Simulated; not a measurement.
The relaxed structure here is a generated cell of ReSe2: the first start was made by placing the elements on the sites of a structure type, and the end was not matched to a known phase here, so it may be hypothetical.

A relaxed structure of ReSe₂. Space group Cmcm (No. 63). The numbers are results of r2SCAN (plane waves to 500 eV, PAW, scalar-relativistic), not measurements.

```cif
data_Re2Se4
_chemical_formula_sum 'Se4 Re2'
_space_group_name_H-M_alt 'P 1'
_space_group_IT_number 1
_cell_length_a 8.40795
_cell_length_b 8.40795
_cell_length_c 3.91942
_cell_angle_alpha 90.000
_cell_angle_beta 90.000
_cell_angle_gamma 152.997
loop_
_space_group_symop_operation_xyz
  'x, y, z'
loop_
_atom_site_label
_atom_site_type_symbol
_atom_site_fract_x
_atom_site_fract_y
_atom_site_fract_z
_atom_site_occupancy
Se1 Se 0.91810 0.08190 0.25000 1
Se2 Se 0.08190 0.91810 0.75000 1
Se3 Se 0.24997 0.75003 0.25000 1
Se4 Se 0.75003 0.24997 0.75000 1
Re1 Re 0.66127 0.33873 0.25000 1
Re2 Re 0.33873 0.66127 0.75000 1
```

For ReSe2, the volume per atom is 20.97 Å³, the density comes out as 9.08 g/cm³ and the band gap comes out as no gap (metallic). The density of states at the Fermi level is about 0.63 states/eV/atom (0.05 eV Fermi–Dirac broadening, 12×12×12 k-mesh) and the shortest distances is Re–Se 2.44 Å; Se–Se 2.77 Å. The k-mesh comes out as 12×12×12.

Band energies at high-symmetry points (eV from the Fermi level; labels of this space group; no spin-orbit coupling), from −5 eV up to 3.7 eV:

```tsv
point	energies
Γ	-4.09 -3.43 -3.31 -2.45 -2.20 -1.97 -1.88 -1.46 -1.29 -0.91 -0.91 -0.25 0.41 1.70 2.50 2.53 2.67 2.92
Y	-3.45 -3.31 -2.80 -2.67 -2.36 -1.97 -1.79 -1.58 -1.31 -1.28 -1.03 -0.22 -0.17 2.51 2.52 2.53 2.80 3.05 3.72
C0	-3.71 -2.96 -2.85 -2.84 -2.81 -1.45 -1.40 -1.26 0.01 0.15 0.23 0.96 1.76 2.15 2.30 2.68
Σ0	-3.71 -2.96 -2.85 -2.84 -2.81 -1.45 -1.40 -1.26 0.01 0.15 0.23 0.96 1.76 2.15 2.30 2.68
Z	-3.34 -3.34 -2.87 -2.87 -2.05 -2.05 -1.38 -1.38 0.08 0.08 0.39 0.39 2.30 2.30 2.31 2.31
A0	-4.25 -4.25 -3.99 -3.99 -2.89 -2.89 -2.41 -2.41 -1.03 -1.03 0.31 0.31 1.44 1.44 1.87 1.87 2.35 2.35
E0	-4.25 -4.25 -3.99 -3.99 -2.89 -2.89 -2.41 -2.41 -1.03 -1.03 0.31 0.31 1.44 1.44 1.87 1.87 2.35 2.35
T	-3.82 -3.82 -2.90 -2.90 -1.76 -1.76 -1.09 -1.09 0.21 0.21 0.55 0.55 1.99 1.99 2.14 2.14
```

No spin polarisation in the result.

The run could not lose the symmetry of its start, so the end can be a saddle point.
